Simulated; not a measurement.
A run. Input:

Input:
```yaml
crystal:
  lattice:
    - [2.6341590902, 0.0, 0.0]
    - [-1.3170795451, 2.2812486897, 0.0]
    - [0.0, 0.0, 36.0]
  periodic: [true, true, false]
  atoms:
    - { symbol: O, position: [0.0, 0.0, 0.4331262116] }
    - { symbol: Cr, position: [0.6666666667, 0.3333333333, 0.4643278725] }
    - { symbol: C, position: [0.0, 0.0, 0.5] }
    - { symbol: Cr, position: [0.3333333333, 0.6666666667, 0.5356721275] }
    - { symbol: O, position: [0.0, 0.0, 0.5668737884] }
kpoints:
  mp_grid: { grid: [30, 30, 1] }
basis: { xc_grid: 2 }
hamiltonian:
  xc: pbe
  pseudopotentials: { kind: paw }
scf:
  occupations: { method: gaussian, width: 0.05 }
relax:
  f_tol: 0.005
  max_steps: 150
output:
  eigenvalues: true
  stress: true
  write_potential: true
  volumetric_format: []
```

Output (shortened):

```
WARN output.stress: scf.convergence.dr2_threshold = 2.5e-8 eV (the default of a walk held to its f_tol) is looser than the 5e-10 eV advised for a printed …
Pseudopotential: O, paw, valence charge 6
Pseudopotential: Cr, paw, valence charge 14
Pseudopotential: C, paw, valence charge 4
Functional definition: PBE
Crystal: 5 atoms, lattice volume = 216.330 Å³
Basis set: ecut = 420 eV, 4351 PW (Γ), exchange–correlation on 36×36×486 points (8 copies of the dense FFT grid, shifted against one another)
Bands: 27, of which v1, the nominal top of the filled ones, is band 22 counted from 1 (21 counted from 0)
Symmetry: 12 space group operations
Space group: P-3m1 (ITA 164), of the structure as read, at distance tolerance 6.0e-5 Å
k-points: 91 of 900
SCF iter   1: F=—  HF=-8141.019028 eV  |F-HF|=—  |Δ(HF+E_count)|=         —  Δρ=6.19e-3  dr2=1.51e-1  ethr=1.77e-3  ⟨swp⟩=16.3  Hψ=18402  notcnv=0
preconditioner: auto → LDOS
SCF iter   2: F=—  HF=-8141.037515 eV  |F-HF|=—  |Δ(HF+E_count)|=   1.85e-2  Δρ=6.88e-3  dr2=2.56e-1  ethr=3.44e-4  ⟨swp⟩=3.4  Hψ=6298  notcnv=0  defer=71
SCF iter   3: F=—  HF=-8141.008804 eV  |F-HF|=—  |Δ(HF+E_count)|=   2.87e-2  Δρ=3.77e-3  dr2=3.94e-2  ethr=3.44e-4  ⟨swp⟩=3.9  Hψ=4747  notcnv=0  defer=76
SCF iter   4: F=—  HF=-8141.002355 eV  |F-HF|=—  |Δ(HF+E_count)|=   6.45e-3  Δρ=6.73e-4  dr2=1.73e-3  ethr=8.96e-5  ⟨swp⟩=3.0  Hψ=4853  notcnv=0  defer=70
SCF iter   5: F=—  HF=-8141.002606 eV  |F-HF|=—  |Δ(HF+E_count)|=   2.50e-4  Δρ=2.71e-4  dr2=1.28e-4  ethr=3.92e-6  ⟨swp⟩=3.4  Hψ=5697  notcnv=0  defer=69
SCF iter   6: F=—  HF=-8141.002851 eV  |F-HF|=—  |Δ(HF+E_count)|=   2.46e-4  Δρ=4.86e-5  dr2=2.57e-6  ethr=2.91e-7  ⟨swp⟩=3.4  Hψ=5096  notcnv=0  defer=69
iter 7 did not close the SCF: its close was put off until two iterations running show no level that it waits for move by more than its bar …
SCF iter   7: F=-8141.002864 eV  HF=-8141.002862 eV  |F-HF|=2.16e-6  |Δ(HF+E_count)|=   1.08e-5  Δρ=1.31e-5  dr2=1.07e-7  ethr=1.42e-9  ⟨swp⟩=26.5  Hψ=33026  notcnv=0
iter 8 did not close the SCF: its close was put off until two iterations running show no level that it waits for move by more than its bar …
SCF iter   8: F=-8141.002864 eV  HF=-8141.002864 eV  |F-HF|=1.96e-7  |Δ(HF+E_count)|=   1.96e-6  Δρ=5.66e-6  dr2=4.65e-8  ethr=2.43e-10  ⟨swp⟩=14.7  Hψ=26829  notcnv=0
SCF iter   9: F=-8141.002864 eV  HF=-8141.002864 eV  |F-HF|=3.58e-8  |Δ(HF+E_count)|=   1.94e-7  Δρ=1.01e-6  dr2=9.73e-10  ethr=1.06e-10  ⟨swp⟩=12.6  Hψ=23689  notcnv=0
SCF 1 converged in 9 iterations: F = -8141.002864 eV  dr2 = 9.73e-10
relax step   1: F+E_penalty+E_count = -8141.00286438 eV  Δ(F+E_penalty+E_count) = +0.000e0 eV  max|allowed force component| = 4.370e-1 eV/Å  Δτ_max = 0.0000 Å  (9 SCF iters, dr2 threshold 6.25e-7 eV, accepted)
Crystal: 5 atoms, lattice volume = 216.330 Å³
iter 1 solved again at ethr=9.50e-6 eV; its pass at ethr=3.10e-3 eV (dr2=4.18e-3 eV) is discarded
SCF iter   1: F=—  HF=-8141.014790 eV  |F-HF|=—  |Δ(HF+E_count)|=         —  Δρ=1.75e-3  dr2=4.05e-3  ethr=9.50e-6  ⟨swp⟩=3.1  Hψ=9767  notcnv=0  defer=71
preconditioner: auto → LDOS
SCF iter   2: F=—  HF=-8141.014546 eV  |F-HF|=—  |Δ(HF+E_count)|=   2.44e-4  Δρ=1.44e-3  dr2=4.18e-3  ethr=9.20e-6  ⟨swp⟩=3.3  Hψ=5622  notcnv=0  defer=71
SCF iter   3: F=—  HF=-8141.014147 eV  |F-HF|=—  |Δ(HF+E_count)|=   3.99e-4  Δρ=1.16e-3  dr2=3.48e-3  ethr=9.20e-6  ⟨swp⟩=3.1  Hψ=4880  notcnv=0  defer=71
SCF iter   4: F=—  HF=-8141.013675 eV  |F-HF|=—  |Δ(HF+E_count)|=   4.72e-4  Δρ=3.13e-4  dr2=2.00e-4  ethr=7.92e-6  ⟨swp⟩=2.2  Hψ=3387  notcnv=0  defer=71
SCF iter   5: F=—  HF=-8141.013672 eV  |F-HF|=—  |Δ(HF+E_count)|=   2.99e-6  Δρ=5.77e-5  dr2=1.72e-5  ethr=4.54e-7  ⟨swp⟩=3.5  Hψ=4903  notcnv=0  defer=71
SCF iter   6: F=-8141.013671 eV  HF=-8141.013670 eV  |F-HF|=6.80e-7  |Δ(HF+E_count)|=   1.68e-6  Δρ=1.35e-5  dr2=4.81e-7  ethr=2.71e-8  ⟨swp⟩=26.4  Hψ=35320  notcnv=0
SCF 2 converged in 6 iterations: F = -8141.013671 eV  dr2 = 4.81e-7
  Residual-converged pass: ⟨swp⟩=1.1  Hψ=2826  notcnv=0  max |occ|·‖R‖ = 7.1e-9 eV (tolerance 1.0e-8 eV)  dr2=4.81e-7  dr2_onsite=6.17e-8  max |Δocc| = 4.5e-10
relax step   2: F+E_penalty+E_count = -8141.01367111 eV  Δ(F+E_penalty+E_count) = -1.081e-2 eV  max|allowed force component| = 1.693e-1 eV/Å  Δτ_max = 0.0195 Å  (6 SCF iters, dr2 threshold 1.19e-5 eV, accepted)
Crystal: 5 atoms, lattice volume = 216.330 Å³
SCF iter   1: F=—  HF=-8141.015888 eV  |F-HF|=—  |Δ(HF+E_count)|=         —  Δρ=1.09e-3  dr2=1.58e-3  ethr=3.49e-5  ⟨swp⟩=3.0  Hψ=6168  notcnv=0  defer=71
preconditioner: auto → LDOS
SCF iter   2: F=—  HF=-8141.015923 eV  |F-HF|=—  |Δ(HF+E_count)|=   3.48e-5  Δρ=9.56e-4  dr2=1.92e-3  ethr=3.59e-6  ⟨swp⟩=4.3  Hψ=7440  notcnv=0  defer=71
SCF iter   3: F=—  HF=-8141.015755 eV  |F-HF|=—  |Δ(HF+E_count)|=   1.67e-4  Δρ=7.69e-4  dr2=1.56e-3  ethr=3.59e-6  ⟨swp⟩=3.5  Hψ=5263  notcnv=0  defer=71
SCF iter   4: F=—  HF=-8141.015540 eV  |F-HF|=—  |Δ(HF+E_count)|=   2.15e-4  Δρ=2.10e-4  dr2=9.10e-5  ethr=3.55e-6  ⟨swp⟩=2.5  Hψ=3509  notcnv=0  defer=71
SCF iter   5: F=—  HF=-8141.015542 eV  |F-HF|=—  |Δ(HF+E_count)|=   1.51e-6  Δρ=3.65e-5  dr2=7.90e-6  ethr=2.07e-7  ⟨swp⟩=3.5  Hψ=5160  notcnv=0  defer=71
SCF iter   6: F=-8141.015541 eV  HF=-8141.015541 eV  |F-HF|=3.68e-7  |Δ(HF+E_count)|=   9.89e-7  Δρ=1.06e-5  dr2=2.71e-7  ethr=4.07e-9  ⟨swp⟩=22.7  Hψ=33430  notcnv=0
SCF 3 converged in 6 iterations: F = -8141.015541 eV  dr2 = 2.71e-7
  Residual-converged pass: ⟨swp⟩=1.0  Hψ=2823  notcnv=0  max |occ|·‖R‖ = 7.1e-9 eV (tolerance 1.0e-8 eV)  dr2=2.71e-7  dr2_onsite=3.51e-8  max |Δocc| = 9.1e-11
relax step   3: F+E_penalty+E_count = -8141.01554109 eV  Δ(F+E_penalty+E_count) = -1.870e-3 eV  max|allowed force component| = 3.693e-3 eV/Å  Δτ_max = 0.0121 Å  (6 SCF iters, dr2 threshold 1.79e-6 eV, accepted)
Crystal: 5 atoms, lattice volume = 216.330 Å³
iter 1 solved again at ethr=6.38e-10 eV; its pass at ethr=3.10e-3 eV (dr2=2.81e-7 eV) is discarded
SCF iter   1: F=—  HF=-8141.015561 eV  |F-HF|=—  |Δ(HF+E_count)|=         —  Δρ=1.06e-5  dr2=2.80e-7  ethr=6.38e-10  ⟨swp⟩=1.0  Hψ=7098  notcnv=0
preconditioner: auto → LDOS
SCF iter   2: F=—  HF=-8141.015541 eV  |F-HF|=—  |Δ(HF+E_count)|=   2.00e-5  Δρ=1.43e-5  dr2=1.12e-6  ethr=6.36e-10  ⟨swp⟩=3.2  Hψ=5239  notcnv=0
SCF iter   3: F=—  HF=-8141.015541 eV  |F-HF|=—  |Δ(HF+E_count)|=   3.92e-8  Δρ=7.93e-6  dr2=1.85e-7  ethr=6.36e-10  ⟨swp⟩=2.6  Hψ=4235  notcnv=0
SCF iter   4: F=-8141.015541 eV  HF=-8141.015541 eV  |F-HF|=6.35e-10  |Δ(HF+E_count)|=   4.37e-9  Δρ=1.45e-6  dr2=6.20e-9  ethr=5.68e-11  ⟨swp⟩=15.1  Hψ=29271  notcnv=0
SCF 4 converged in 4 iterations: F = -8141.015541 eV  dr2 = 6.20e-9
relax step   4: F+E_penalty+E_count = -8141.01554126 eV  Δ(F+E_penalty+E_count) = -1.718e-7 eV  max|allowed force component| = 3.888e-3 eV/Å  Δτ_max = 0.0000 Å  (4 SCF iters, accepted)
WARN: The output density's exchange-correlation potential varies sharply where the density is thin …
the relaxation is at rest under the 12 symmetry operations that the run kept from its start: a minimum is not shown …
SCF converged after 4 iterations
Stability not checked: this state was not tested for a lower state beside it, because too few of the mixer's solves of this state at the end of the SCF gave a …
Free energy (F): -8141.015541 eV
Harris-Foulkes:  -8141.015541 eV  (|F-HF|=6.35e-10)
Internal energy: -8141.013716 eV  (E = F + TS)
E sigma→0 (E₀):  -8141.014629 eV
Entropy (-TS):   -0.001825 eV (-0.365 meV/atom)
Fermi energy:    -7.699330 eV
--- Per-component energies (eV) ---
  E_band       = -1320.727458
  E_kinetic    = 1128.866685
  E_local      = -208721.453107  (includes V_loc(G=0)·N_el)
  E_nonlocal   = 276.664868
  E_hartree    = 103576.606404
  E_xc         = -477.432385
  E_vxc        = -607.711858  (∫ρ·V_xc dr)
  E_paw        = -2801.087263  (= ΣΔE_a)
  E_vpaw       = -550.325120  (= ΣTr[D̂ρ^β])
  E_aug_tail   = 0.005554  (compensation charges beyond the density's cutoff)
  E_ewald      = 98876.815528
  E_smearing   = -0.001825  (= −TS)
  E_closure    =  0.000000  (closes the sum)
  Σ components = -8141.015541   (vs F -8141.015541, Δ=0.00e0)
  [band-id]    e_kinetic+e_local+e_nonlocal+2·e_hartree+e_vxc+e_vpaw+e_augmentation_tail = -1320.740171   (vs E_band -1320.727458, Δ=-1.27e-2)
--- Forces (eV/Å), atoms counted from 1 ---
  atom   1  O      0.00000000     0.00000000    -0.00367273
  atom   2  Cr     0.00000000     0.00000000     0.00388797
  atom   3  C      0.00000000     0.00000000     0.00000000
  atom   4  Cr     0.00000000     0.00000000    -0.00388797
  atom   5  O      0.00000000     0.00000000     0.00367273
  max |Σ_I F_I| component: 1.85e-17 eV/Å
--- 2D stress c σ (N/m, compression-positive) ---
        8.999530       0.000000       0.000000
        0.000000       8.999530       0.000000
        0.000000       0.000000       0.000000
  P = ½ c Tr σ = 8.9995 N/m
--- Band table (eV; the first three rows and the last of 91) ---
  k-point 0: bands = ["-79.7871", "-79.7732", "-51.2373", "-51.1075", "-50.8664", "-50.8664", "-50.8603", "-50.8603", "-26.8635", "-26.7512", "-20.8452", "-14.8145", "-12.6829", "-11.3263", "-11.3263", "-11.2358", "-11.2358", "-9.4192", "-9.4192", "-8.8651", …
  k-point 1: bands = ["-79.7861", "-79.7723", "-51.2357", "-51.1067", "-50.8727", "-50.8679", "-50.8666", "-50.8615", "-26.8507", "-26.7403", "-20.8291", "-14.7913", "-12.6795", "-11.3458", "-11.3132", "-11.2802", "-11.2301", "-9.4658", "-9.4487", "-8.8916", …
  k-point 2: bands = ["-79.7831", "-79.7695", "-51.2311", "-51.1043", "-50.8916", "-50.8853", "-50.8725", "-50.8652", "-26.8130", "-26.7082", "-20.7810", "-14.7231", "-12.6735", "-11.4091", "-11.3942", "-11.2759", "-11.2137", "-9.6123", "-9.5307", "-8.9518", …
  k-point 90: bands = ["-79.6777", "-79.6777", "-51.3030", "-51.2741", "-51.2307", "-51.2307", "-51.0379", "-51.0379", "-25.5973", "-25.5969", "-17.9200", "-13.9308", "-13.9308", "-12.8946", "-12.8170", "-12.8170", "-11.5272", "-11.5272", "-11.1896", …
--- Relaxed structure (4 steps of the walk, 4 accepted, 0 SCFs on fresh bases) ---
  F+E_penalty+E_count = -8141.01554126 eV   max|allowed force component| = 3.888e-3 eV/Å
  cell:  # Å, volume = 216.3302 Å³
    - [2.634159090186776, 0.0, 0.0]
    - [-1.317079545093388, 2.281248689711452, 0.0]
    - [0.0, 0.0, 36.0]
  atoms:
    - { symbol: O, position: [-1.1458501637479732e-18, -5.133620434904077e-19, 0.4322471791420429] }
    - { symbol: Cr, position: [0.6666666666666667, 0.33333333333333326, 0.463897459064226] }
    - { symbol: C, position: [0.0, 0.0, 0.5] }
    - { symbol: Cr, position: [0.3333333333333332, 0.6666666666666666, 0.5361025409357739] }
    - { symbol: O, position: [1.1458501637479732e-18, 5.133620434904078e-19, 0.567752820857957] }
```

Cost: about 2.1 core-minutes (a rough figure) on shared cores.

This run is a variant of the relaxed cell: strain -2 % along x, -2 % along y, atoms relaxed.

The layer was typed in or built on a layer type; whether it exists free-standing was not checked. The run is without spin polarization: no magnetic order was tried, though chromium layers like this can be magnetic, so a lower magnetic state may exist. The strained cell keeps its size and symmetry.

Potentials: the later of the program's two PAW sets.

The program is a plane-wave DFT code.
